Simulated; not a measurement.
An elastic tensor (GPa, Voigt order, standard axes) from PBEsol (plane waves, PAW):

```
 409  92.7  92.7   0.0   0.0   0.0
92.7   409  92.7   0.0   0.0   0.0
92.7  92.7   409   0.0   0.0   0.0
 0.0   0.0   0.0  52.1   0.0   0.0
 0.0   0.0   0.0   0.0  52.1   0.0
 0.0   0.0   0.0   0.0   0.0  52.1
```

Problem. Pick the material that matches.
A. KMgF3, cubic perovskite
B. CaO, rock salt
C. CsCdF3, cubic perovskite
D. SrTaO3, cubic perovskite

Solution. D, SrTaO3, cubic perovskite

Space group Pm-3m (cubic perovskite). The workflow started from a Materials Project entry (that database holds measured and hypothetical structures alike); the Crystallography Open Database copy checked does not list it. Its standing as an ambient phase is unchecked. The PBEsol relaxation kept the symmetry of its start; whether a distortion lowers the energy is not shown. No spin polarisation was allowed. As this level gives no gap, shear constants depend on the k-mesh and smearing (Fermi–Dirac, 0.1 eV here). Spin–orbit coupling is left out wherever it is not named.

Potentials: the later of the program's two PAW sets.
